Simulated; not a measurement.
## Si2Mo: field gradients at two levels of theory

Cell: a COD entry, its atoms then relaxed with PBE in this cell.

```
CELL_PARAMETERS angstrom
-1.60000 1.60000 3.93050
1.60000 -1.60000 3.93050
1.60000 1.60000 -3.93050
ATOMIC_POSITIONS crystal
Si 0.33493 0.33493 0.00000
Si 0.66507 0.66507 0.00000
Mo 0.00000 0.00000 0.00000
```

Sites (sets of like atoms) are named by element and the number of their first atom in this list.

First run. The numbers come from a DFT calculation (PBE, plane waves and PAW, scalar-relativistic, 420 eV cutoff, Γ-centred 20×20×20 k-points, Fermi–Dirac smearing 0.05 eV).

| site | atom | V_zz (10²¹ V/m²) | η |
| --- | --- | --- | --- |
| Si | 1 | -1.08 | 0.00 |
| Mo | 3 | -5.84 | 0.00 |

Second run. The same atoms and settings, except that the functional is r2SCAN and the cutoff is 500 eV.

(1) Given the first result, estimate the second.

Answers

(1) 

```csv
site,atom,V_zz,η,change of V_zz
Si,1,-1.11,0.00,-0.03
Mo,3,-5.98,0.00,-0.14
```

The largest change of V_zz is on Mo, from -5.84 to -5.98. In per cent, |V_zz| changes by +2 on Mo (all sites that start above 2).

With no gap above 0.1 eV, as in a metal, the gradients can converge slowly in k. Without spin–orbit coupling (the program notes it for Mo) the gradients can shift by some per cent, and by up to a factor of two, as the program warns.

Run times: of two timed runs behind this (inputs of 3 atoms), the shorter needed 48 s of wall time and the longer 64 s, on one thread of Arm Neoverse V1. Launch command: `dft run input.yaml --threads 1 --pin off --max-ram 3072MiB --backend cpu --events-out ev --progress --plain --runs-dir out`. The hosts were shared, so the times are rough. The program was a development build.
